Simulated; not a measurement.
RhPb in space group P6/mmm (No. 191; Rh on 3f, Pb on 2d, Pb on 1a) at seven volumes, the unnamed program at the r²SCAN level (PAW), shape and atoms relaxed at each. One row is withheld.

| V (Å³/atom) | P (GPa) |
|---|---|
| 19.066 | 14.98 |
| 19.695 | 9.03 |
| 20.323 | ? |
| 20.952 | 0.00 |
| 21.580 | -3.39 |
| 22.209 | -6.19 |
| 22.838 | -8.51 |

**Question.** Fit the shown pressures and predict the withheld one.

**Answer.** Third-order Birch–Murnaghan: P = (3/2)B₀(x^(7/2) − x^(5/2))[1 + (3/4)(B′ − 4)(x − 1)] with x = (V₀/V)^(2/3). Least squares on the six rows gives V₀ = 20.952 Å³/atom, B₀ = 123.9 GPa, B′ = 5.26. At V = 20.323, x = 1.0205 and P = 4.09 GPa. The run itself gave 4.09 GPa.

The workflow started from an entry of the Crystallography Open Database (COD). Its standing as an ambient phase is unchecked. The cell was relaxed with r²SCAN under the symmetry of its start; its stability against distortions is not shown here. No spin polarisation was allowed. Spin–orbit coupling is left out wherever it is not named.

Potentials: the later of the program's two PAW sets.
